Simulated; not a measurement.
# How the vibrations of MnV change with volume

Computed with DFT PBEsol, scalar-relativistic, plane waves, PAW. Plane waves to 420 eV; Γ-centred k mesh 14×14×14; Fermi-Dirac smearing of 0.15 eV. No spin polarisation. Phonons by linear response, acoustic sum rule imposed.

The cell, relaxed at this level:
```yaml
crystal:
  lattice:
    - [2.83798, 0.00000, 0.00000]
    - [0.00000, 2.83798, 0.00000]
    - [0.00000, 0.00000, 2.83798]
  atoms:
    - { symbol: Mn, position: [0.00000, 0.00000, 0.00000] }
    - { symbol: V, position: [0.50000, 0.50000, 0.50000] }
```

In a metal, frequencies depend on the k mesh and the smearing, soft modes most. Spin polarisation was left out, and a magnetic state may lie lower.


(1) Give the optical frequencies at Γ (cm⁻¹) at the three volumes and the mode Grüneisen parameters.

(2) What pressures hold the two strained cells, and what bulk modulus follows?

## Answers

(1)
| 0.98 V | V | 1.02 V | γ | degeneracy |
| --- | --- | --- | --- | --- |
| 268 | 257 | 247 | 2.01 | 3 |

(2) 5.53 GPa at 0.98 V and -4.98 GPa at 1.02 V, so B = −dP/d ln V ≈ 263 GPa.

Time and hardware: 6 of the runs behind this needed 3.7 to 39 s of wall time each (median 26 s), on one thread of Arm Neoverse V1. The hosts were shared with other jobs. The program was a development build.
